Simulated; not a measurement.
An input:

Input:
```yaml
crystal:
  lattice:
    - [1.4468537884, -2.5069415478, 0.0]
    - [1.4468537884, 2.5069415478, 0.0]
    - [0.0, 0.0, 4.7931929609]
  atoms:
    - { symbol: Au, position: [0.6666331027, 0.3333668973, 0.75] }
    - { symbol: Au, position: [0.3333668973, 0.6666331027, 0.25] }
kpoints:
  mp_grid: { grid: [16, 16, 9] }
  band_path:
    path:
      - [[0.0, 0.0, 0.0], [-0.5, 0.5, 0.0], [-0.3332723621, 0.6667276379, 0.0]]  # Γ-Y-C_0
      - [[0.3332723621, 0.3332723621, 0.0], [0.0, 0.0, 0.0], [0.0, 0.0, 0.5], [0.3332723621, 0.3332723621, 0.5]]  # Σ_0-Γ-Z-A_0
      - [[-0.3332723621, 0.6667276379, 0.5], [-0.5, 0.5, 0.5], [-0.5, 0.5, 0.0]]  # E_0-T-Y
      - [[0.0, 0.0, 0.0], [0.0, 0.5, 0.0], [0.0, 0.5, 0.5], [0.0, 0.0, 0.5], [-0.5, 0.5, 0.5]]  # Γ-S-R-Z-T
    npoints: 10
hamiltonian:
  xc: r2scan
  dispersion: d4
  pseudopotentials: { kind: paw }
scf:
  n_extra_bands: 8
  convergence: { dr2_threshold: 0.0000000001 }
  occupations: { method: gaussian, width: 0.1 }
checkpoint: { write: metal.run }
output:
  forces: true
  stress: true
  eigenvalues: true
  cutoff_correction: 700 eV
  dos:
    e_range: [-15.0, 12.0]
    de: 0.05
    nscf_kmesh: { grid: [25, 25, 13] }
    projected: { site_lists: { cell: [Au] } }
```

### Question
How many symmetry operations and irreducible k-points will the run report?

### Answer
8 operations, 365 of 2304 k-points.

### Question
With a cutoff of 500 eV, how many plane waves at Γ?

### Answer
881.

It took around 110 core-seconds (rough) on shared server cores.

Space group P6_3/mmc (hcp (Mg type)). The workflow started from a Materials Project entry (that database holds measured and hypothetical structures alike); the Crystallography Open Database files this formula in space group No. 194, but the cells were not matched. It is not the phase usual at ambient conditions (space group No. 225). Symmetry was held in the r²SCAN+D4 relaxation; whether a distortion lowers the energy is not shown. The pairwise dispersion correction was not fitted to metals. Point labels and valley counts follow the cell and symmetry of the run, lower than the named group. Spin–orbit coupling is left out wherever it is not named.

Potentials: the later of the program's two PAW sets.

The program is a plane-wave DFT code.
